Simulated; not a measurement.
Input file for the program:

Input:
```yaml
crystal:
  lattice:
    - [-1.6207453677, 1.6207453677, 2.601834065]
    - [1.6207453677, -1.6207453677, 2.601834065]
    - [1.6207453677, 1.6207453677, -2.601834065]
  atoms:
    - { symbol: Sn, position: [0.0, 0.0, 0.0] }
kpoints:
  mp_grid: { grid: [18, 18, 18] }
  band_path:
    path:
      - [[0.0, 0.0, 0.0], [0.0, 0.0, 0.5], [0.25, 0.25, 0.25], [0.0, 0.5, 0.0], [0.0, 0.0, 0.0], [0.5, 0.5, -0.5], [0.3470086355, 0.6529913645, -0.3470086355]]  # Γ-X-P-N-Γ-M-S
      - [[-0.3470086355, 0.3470086355, 0.3470086355], [0.0, 0.0, 0.0]]  # S_0-Γ
      - [[0.0, 0.0, 0.5], [-0.1940172709, 0.1940172709, 0.5]]  # X-R
      - [[0.5, 0.5, -0.1940172709], [0.5, 0.5, -0.5]]  # G-M
    npoints: 12
hamiltonian:
  xc: r2scan
  pseudopotentials: { kind: paw }
scf:
  n_extra_bands: 8
  convergence: { dr2_threshold: 0.0000000001 }
  occupations: { method: gaussian, width: 0.1 }
checkpoint: { write: metal.run }
output:
  forces: true
  stress: true
  eigenvalues: true
  cutoff_correction: 700 eV
  dos:
    e_range: [-15.0, 12.0]
    de: 0.05
    nscf_kmesh: { grid: [27, 27, 27] }
    projected: { site_lists: { cell: [Sn] } }
```

Output (shortened):

```
Pseudopotential: Sn, paw, valence charge 14
Functional definition: r2SCAN
Crystal: 1 atoms, lattice volume = 27.338 Å³
Basis set: ecut = 500 eV, 713 PW (Γ), exchange–correlation on 108×108×108 points (64 copies of the dense FFT grid, shifted against one another)
Bands: 15, of which v1, the nominal top of the filled ones, is band 7 counted from 1 (6 counted from 0)
Symmetry: 16 space group operations
Space group: I4/mmm (ITA 139), of the structure as read, at distance tolerance 3.0e-5 Å
k-points: 480 of 5832
SCF iter   1: F=—  HF=-6038.391886 eV  |F-HF|=—  |Δ(HF+E_count)|=         —  Δρ=4.31e-3  dr2=2.42e-3  dr2_τ=2.17e-4  ethr=1.77e-3  ⟨swp⟩=5.1  Hψ=41038  notcnv=0  defer=265
preconditioner: auto → Kerker (q_TF=auto, 2.440 Å⁻¹)
SCF iter   2: F=—  HF=-6038.397653 eV  |F-HF|=—  |Δ(HF+E_count)|=   5.77e-3  Δρ=2.42e-3  dr2=8.81e-4  dr2_τ=1.79e-5  ethr=1.73e-5  ⟨swp⟩=2.9  Hψ=16724  notcnv=0  defer=1312
SCF iter   3: F=—  HF=-6038.398109 eV  |F-HF|=—  |Δ(HF+E_count)|=   4.56e-4  Δρ=5.02e-4  dr2=8.38e-5  dr2_τ=1.37e-6  ethr=6.29e-6  ⟨swp⟩=2.1  Hψ=6964  notcnv=0  defer=1312
SCF iter   4: F=—  HF=-6038.398195 eV  |F-HF|=—  |Δ(HF+E_count)|=   8.56e-5  Δρ=2.28e-4  dr2=1.89e-5  dr2_τ=8.03e-8  ethr=5.98e-7  ⟨swp⟩=2.0  Hψ=6837  notcnv=0  defer=1312
SCF iter   5: F=—  HF=-6038.398218 eV  |F-HF|=—  |Δ(HF+E_count)|=   2.36e-5  Δρ=5.07e-5  dr2=8.76e-7  dr2_τ=5.18e-9  ethr=1.35e-7  ⟨swp⟩=2.0  Hψ=6843  notcnv=0  defer=1312
SCF iter   6: F=—  HF=-6038.398219 eV  |F-HF|=—  |Δ(HF+E_count)|=   9.34e-7  Δρ=1.19e-5  dr2=2.86e-8  dr2_τ=3.28e-10  ethr=6.26e-9  ⟨swp⟩=2.0  Hψ=6850  notcnv=0  defer=1312
SCF iter   7: F=—  HF=-6038.398219 eV  |F-HF|=—  |Δ(HF+E_count)|=   4.93e-8  Δρ=1.92e-6  dr2=1.25e-9  dr2_τ=7.69e-12  ethr=2.05e-10  ⟨swp⟩=2.0  Hψ=6923  notcnv=0  defer=1312
SCF iter   8: F=-6038.398219 eV  HF=-6038.398219 eV  |F-HF|=4.91e-11  |Δ(HF+E_count)|=   1.54e-9  Δρ=3.60e-7  dr2=3.92e-11  dr2_τ=1.84e-13  ethr=1.00e-12  ⟨swp⟩=7.7  Hψ=35908  notcnv=0
SCF 1 converged in 8 iterations: F = -6038.398219 eV  dr2 = 3.92e-11
NSCF: frozen V_eff on 112 k-points
NSCF: frozen V_eff on 1470 k-points
SCF converged after 8 iterations
Free energy (F): -6038.398219 eV
Harris-Foulkes:  -6038.398219 eV  (|F-HF|=4.91e-11)
Internal energy: -6038.395777 eV  (E = F + TS)
E sigma→0 (E₀):  -6038.396998 eV
Entropy (-TS):   -0.002443 eV (-2.443 meV/atom)
Estimated correction to a cutoff of 700 eV: -0.000441 eV
Fermi energy:    10.835710 eV
--- Per-component energies (eV) ---
  E_band       = -91.183237
  E_kinetic    = 185.614549
  E_local      = -829.001686  (includes V_loc(G=0)·N_el)
  E_nonlocal   = -33.187745
  E_hartree    = 522.283368
  E_xc         = -375.033416
  E_vxc        = -105.000076  (∫ρ·V_xc dr)
  E_paw        = -4157.450481  (= ΣΔE_a)
  E_vpaw       = -360.949716  (= ΣTr[D̂ρ^β])
  E_aug_tail   =  0.000000  (compensation charges beyond the density's cutoff)
  E_vtau       = 6.774851  (kinetic-family band-sum trace: ∫τ·v_τ [+ j·A + Jᵃ·Aᵃ] dr)
  E_ewald      = -1352.355684
  E_core_change = 0.735320  (= ΣΔE_core)
  E_smearing   = -0.002443  (= −TS)
  E_closure    = 0.000000  (closes the sum)
  Σ components = -6038.398219   (vs F -6038.398219, Δ=0.00e0)
  [band-id]    e_kinetic+e_local+e_nonlocal+2·e_hartree+e_vxc+e_vpaw+e_augmentation_tail+e_vtau = -91.183089   (vs E_band -91.183237, Δ=1.49e-4)
--- Forces (eV/Å), atoms counted from 1 ---
  atom   1  Sn     0.00000000     0.00000000     0.00000000
  max |Σ_I F_I| component: 0.0 eV/Å
--- Stress (GPa, compression-positive) ---
       -0.007700       0.000000       0.000000
        0.000000      -0.007700       0.000000
        0.000000       0.000000      -0.006688
  P = ⅓ Tr σ = -0.0074 GPa (-0.074 kbar)
--- Band table (eV; the first three rows and the last of 480) ---
  k-point 0: bands = ["-11.6350", "-11.5436", "-11.5349", "-11.5349", "-11.4383", "-0.9146", "18.8280", "18.8952", "18.8952", "22.1904", "22.7568", "23.5267", "23.5267", "24.3825", "25.8164"]
  k-point 1: bands = ["-11.6262", "-11.5406", "-11.5382", "-11.5317", "-11.4417", "-0.8174", "18.2740", "18.4132", "18.5332", "21.3453", "23.5095", "23.6182", "24.5432", "24.9585", "26.0515"]
  k-point 2: bands = ["-11.6008", "-11.5479", "-11.5325", "-11.5227", "-11.4511", "-0.5253", "17.0748", "17.4871", "17.6637", "20.2194", "23.9316", "24.8787", "25.1016", "26.1801", "26.3254"]
  k-point 479: bands = ["-11.6975", "-11.6078", "-11.3986", "-11.3974", "-11.3974", "4.4255", "6.2377", "14.1421", "14.1421", "17.7106", "18.1598", "33.2164", "34.3969", "34.3969", "34.8164"]
```

Cost: about 60 core-seconds (a rough figure) on shared cores.

This is a hypothetical body-centred tetragonal form of tin with c longer than a (the known high-pressure tetragonal phase has c shorter than a), computed here at zero pressure and temperature. Symmetry was held in the r²SCAN relaxation. At this level the phase is mechanically unstable. Spin–orbit coupling is left out wherever it is not named.

Potentials: the later of the program's two PAW sets.

The program is a plane-wave DFT code.
